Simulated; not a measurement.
**Ga2Ge3O and its competing phases**

These are results of DFT PBE, scalar-relativistic, plane waves, PAW, not measurements. All cells share a 420 eV cutoff and Γ-centred k meshes spaced at most about 0.3 Å⁻¹ (about 0.25 or finer for metals, 2π included). No spin polarisation.

Energies over the elements count from the elements' standard structures at the same level (O₂ as a molecule), with no fitted energy shifts.

These are static total energies at zero pressure.

The competitors are the elements and 8 reference phases of this chemical system (from databases or known types: Ga2O, Ga2O3, Ga3Ge, Ga4GeO8, GaGe, GaGe3, GaO, GeO2), relaxed at the same level; other known phases may be missing.

The candidate was reached from: Dy2CuAg3 type (P4mm).

```cif
data_structure
_symmetry_space_group_name_H-M 'P4mm'
_symmetry_Int_Tables_number 99
_cell_length_a 3.7564
_cell_length_b 3.7564
_cell_length_c 7.8689
_cell_angle_alpha 90.000
_cell_angle_beta 90.000
_cell_angle_gamma 90.000
_cell_volume 111.03
loop_
_atom_site_label
_atom_site_type_symbol
_atom_site_symmetry_multiplicity
_atom_site_Wyckoff_symbol
_atom_site_fract_x
_atom_site_fract_y
_atom_site_fract_z
_atom_site_occupancy
Ga1 Ga 1 a 0.00000 0.00000 0.08660 1
Ga2 Ga 1 b 0.50000 0.50000 0.33907 1
Ge1 Ge 1 a 0.00000 0.00000 0.75173 1
Ge2 Ge 1 a 0.00000 0.00000 0.42129 1
Ge3 Ge 1 b 0.50000 0.50000 0.82765 1
O1 O 1 b 0.50000 0.50000 0.07365 1
```

Task: Into what would it decompose?

Result: Its formation energy is -0.166 eV/atom. The lowest competing mixture at this composition is this:

| phase | space group | source | share of atoms | ΔE_f (eV/atom) |
| --- | --- | --- | --- | --- |
| Ga | - | element | 0.2222 | -0.0013 |
| Ge | - | element | 0.5000 | -0.0032 |
| Ga2O3 | C2/m (No. 12) | Materials Project | 0.2778 | -1.823 |

The lowest database cells of Ga (-0.0013) and Ge (-0.0032) lie slightly below the reference, hence the non-zero entries.

The mixture lies at -0.508 eV/atom, and the candidate lies 0.34 eV/atom above it. The candidate matches no cell in the subsets of the Crystallography Open Database and the Materials Project at hand. The margin is far too high for a likely synthesis. It holds Ge–Ge nets (shortest 2.60 Å).
